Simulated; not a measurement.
MgSe (wurtzite), relaxed with PBEsol (plane waves, PAW): a = b = 4.220 Å, c = 6.783 Å, α = β = 90.00°, γ = 120.00°.

```
Item                             Value
-------------------------------  -----
gap (eV)                          2.52
ΔH_f (eV/atom)                   -1.22
B₀ by P(V) fit (GPa)              47.4
electron conductivity mass (mₑ)   0.19
```

**Question.** The same phase is relaxed and computed with r²SCAN in the same code. What are the cell and these values now?

**Answer.** a = b = 4.222 Å, c = 6.815 Å, α = β = 90.00°, γ = 120.00°.

- gap (eV): 3.35
- ΔH_f (eV/atom): -1.47
- B₀ by P(V) fit (GPa): 49.5
- electron conductivity mass (mₑ): 0.22

Standing as an ambient phase not checked: MgSe, wurtzite. All cells were relaxed under the symmetry of their starts (and spin orders); stability against distortions was not tested throughout. Spin–orbit coupling is left out wherever it is not named.

Potentials: the later of the program's two PAW sets.

The program is a plane-wave DFT code.

Formation energies count from the lowest solids of the elements computed at the same level, not from gases.
